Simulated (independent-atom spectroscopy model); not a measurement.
# X-ray reflectivity of CeO₂ / Al₂O₃ / GaP / Si

Calculated: specular X-ray reflectivity by Parratt recursion with Névot-Croce roughness and Henke factors; no beam divergence or background; θ is the grazing angle of incidence, not 2θ. Photon energy 8047.8 eV; layers from the top.

```
layer  density (g/cm³)  thickness (nm)  roughness of its top (nm)
 CeO₂             6.96              38                       0.36
Al₂O₃             3.49            12.1                       0.58
  GaP             3.96            5.46                       0.32
   Si             2.33       substrate                        0.9
```

(θ (°), log₁₀ R): (0.070, -0.02), (0.090, -0.03), (0.110, -0.04), (0.130, -0.05), (0.150, -0.06), (0.170, -0.07), (0.190, -0.08), (0.210, -0.09), (0.230, -0.10), (0.250, -0.12), (0.270, -0.14), (0.290, -0.17), (0.310, -0.22), (0.330, -0.29), (0.350, -0.44), (0.370, -0.65), (0.390, -0.80), (0.410, -1.05), (0.430, -1.18), (0.450, -1.24), (0.470, -1.36), (0.490, -1.58), (0.510, -1.71), (0.530, -1.60), (0.550, -1.66), (0.570, -1.98), (0.590, -2.12), (0.610, -1.95), (0.630, -1.96), (0.650, -2.14), (0.670, -2.33), (0.690, -2.41), (0.710, -2.35), (0.730, -2.26), (0.750, -2.34), (0.770, -2.65), (0.790, -2.81), (0.810, -2.56), (0.830, -2.49), (0.850, -2.64)

The reflectivity stays below one half from 0.35° on. Away from its ends the grid shows 4 minima deeper than 0.02 in log₁₀ R, and log₁₀ R is -2.6 at 0.85°. Above the critical angle this step would barely resolve the fastest fringes.
